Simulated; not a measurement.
# ZrSi2 (C49 type, space group Cmcm), map of one atom of the cell

Relaxed ZrSi$_{2}$ (C49 type, space group Cmcm):

```
CELL_PARAMETERS angstrom
      1.85229    -7.39763     0.00000
      1.85229     7.39763     0.00000
      0.00000     0.00000     3.67900
ATOMIC_POSITIONS crystal
  Si 0.94686 0.05314 0.75000
  Si 0.05314 0.94686 0.25000
  Si 0.24979 0.75021 0.75000
  Si 0.75021 0.24979 0.25000
  Zr 0.60539 0.39461 0.75000
  Zr 0.39461 0.60539 0.25000
```

In this cell atom 2 (Si, nearest neighbour Si at 2.420 Å; its periodic images, 3.7 Å or more away, move with it) is moved by u·(1.000, 0.000, 0.000) + v·(0.000, 1.000, 0.000); the rest is frozen.

Calculation: PBE (plane waves to 420 eV, PAW, scalar-relativistic). k mesh 10×10×10 (Γ-centred), Fermi-Dirac smearing 0.05 eV. The energy includes the smearing's −TS. Stress and pressure are positive under compression. With partly filled bands, energies and forces of such displacements shift with the k mesh and the smearing. Relaxed ZrSi2 has the space group of a phase filed in the COD or a table of measured cells, and wasn't matched to it further. The PAW data are the program's earlier set. ZrSi2 is run without spin polarisation. ZrSi2 was relaxed with its symmetry unable to fall. ΔE is measured from the undisplaced structure. Axes are in Å.

ΔE (meV/cell), with u across and v down:

```csv
v \ u,-0.600,-0.400,-0.200,0.000,0.200,0.400,0.600
-0.600,2875,1702,992,753,992,1702,2875
-0.400,2444,1322,637,406,637,1322,2444
-0.200,1974,958,334,123,334,958,1974
0.000,1605,723,182,0,182,723,1605
0.200,1541,780,319,166,319,780,1541
0.400,2024,1310,892,754,892,1310,2024
0.600,3300,2485,2025,1877,2025,2485,3300
```

P (GPa), with u across and v down:

| v \ u | -0.600 | -0.400 | -0.200 | 0.000 | 0.200 | 0.400 | 0.600 |
|---|---|---|---|---|---|---|---|
| -0.600 | 8.3 | 4.3 | 1.8 | 0.9 | 1.8 | 4.3 | 8.3 |
| -0.400 | 7.1 | 3.3 | 1.0 | 0.2 | 1.0 | 3.3 | 7.1 |
| -0.200 | 6.1 | 2.6 | 0.5 | -0.3 | 0.5 | 2.6 | 6.1 |
| 0.000 | 5.6 | 2.6 | 0.6 | 0.0 | 0.6 | 2.6 | 5.6 |
| 0.200 | 6.3 | 3.6 | 1.9 | 1.3 | 1.9 | 3.6 | 6.3 |
| 0.400 | 8.6 | 6.1 | 4.6 | 4.1 | 4.6 | 6.1 | 8.6 |
| 0.600 | 12.8 | 10.4 | 9.0 | 8.5 | 9.0 | 10.4 | 12.8 |

Key numbers:

Principal force constants in the plane (five-point differences of the forces): 7.2 and 9.1 eV/Å². Softest direction at the centre: along v. Centre of the map: a minimum. Lowest place on the grid: u = 0.000 Å, v = 0.000 Å (0 meV/cell). Highest place on the grid, met at several equal points: u = -0.600 Å, v = 0.600 Å; u = 0.600 Å, v = 0.600 Å (3300 meV/cell).

(For displaced atoms, the force is minus the slope of the energy, and its curvature is a force constant, which sets phonon frequencies.)
